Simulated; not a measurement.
**Layers for a solidly mounted resonator**

Screening note. An acoustic mirror alternates quarter-wave layers of high and low impedance; the larger the ratio, the fewer layers.

bcc W serves as the reference. Each row is paired with the reference. Frequency 6 GHz, 4 pairs, polycrystalline averages.

### Data

Levels of theory: density: r²SCAN, relaxed cell; longitudinal speed: r²SCAN, elastic tensor, Hill average.

Model: Z = ρ v_l; layer = v_l/4f; ratio = larger Z over smaller Z; isolation ≈ 20 × 4 × log₁₀(ratio), up to a constant set by the substrate.

| crystal | density (g/cm³) | v_l (km/s) | impedance (MRayl) | quarter wave (nm) | impedance ratio | isolation (dB) |
|---|---|---|---|---|---|---|
| ZnSnN2 (Pna2₁) | 6.54 | 6.12 | 40.02 | 255 | 2.533 | 32 |
| PbSnSe2 (R-3m, hR4) | 7.07 | 3.63 | 25.66 | 151 | 3.951 | 48 |
| LiTaO3 (R3c) | 7.45 | 5.88 | 43.81 | 245 | 2.314 | 29 |
| bcc W, reference | 19.20 | 5.28 | 101.38 | 220 | 1.000 | 0 |
| SnSe (rock salt) | 6.03 | 3.95 | 23.82 | 165 | 4.256 | 50 |
| LiI (rock salt) | 4.08 | 3.09 | 12.61 | 129 | 8.040 | 72 |
| Li2O (anti-fluorite) | 2.08 | 9.53 | 19.82 | 397 | 5.115 | 57 |

Model phases, started by placing the elements on a structure type or from a typed cell, with no claim that they are known: SnSe (rock salt). Runs started from generated or typed cells of the structure named: bcc W. No claim is made that these are known or stable phases: PbSnSe2 (R-3m, hR4). Spin–orbit coupling is left out unless named.

### Worked example

For LiTaO3, step by step:

- Z = 7.45 × 5.88 = 43.81 MRayl
- quarter wave: 5.88 km/s/(4 × 6 GHz) = 245 nm
- impedance ratio: larger of 43.81/101.38 and its inverse = 2.314
- isolation: 20 × 4 × log₁₀(2.314) = 29 dB

### Result

By impedance ratio (highest first): LiI (8.040 ± 0.25), Li2O (5.115 ± 0.16), SnSe (rock salt) (4.256 ± 0.13), PbSnSe2 (R-3m, hR4) (3.951 ± 0.12), ZnSnN2 (2.533 ± 0.080), LiTaO3 (2.314 ± 0.073). The ± follows from allowances picked for this note (density 1 %, longitudinal speed 3 %), carried to first order and added in quadrature, each row's own inputs moving alone; ≈ joins neighbours closer than their two ± added in quadrature.

### Caveats

Sputtered films are textured or amorphous and softer than these crystals; shear waves need a mirror of their own. Where several phases of a formula are at hand, those over 0.1 eV/atom above the lowest were not drawn (by r²SCAN where it compared them, else by the largest value; a layered or molecular lowest phase counts only with a dispersion term); other phases could lie lower still. Rows are a sample by related chemistry or structure, familiar materials first, kept where one row at least reaches a ratio of 2.5. Limits of the draw: impedance over 8 MRayl; for moduli and speeds, an anisotropy index under 2.5, no layered crystals; no unfamiliar magnets, and cubic perovskites only if shown or known to be stable. As a rule kept out of such tables: 4f compounds, open-shell compounds run without a Hubbard term, cells found unstable in the tests at hand, cells close to a higher symmetry, and runs set to a pressure or over 12 % in volume from the crystal's fullest run.
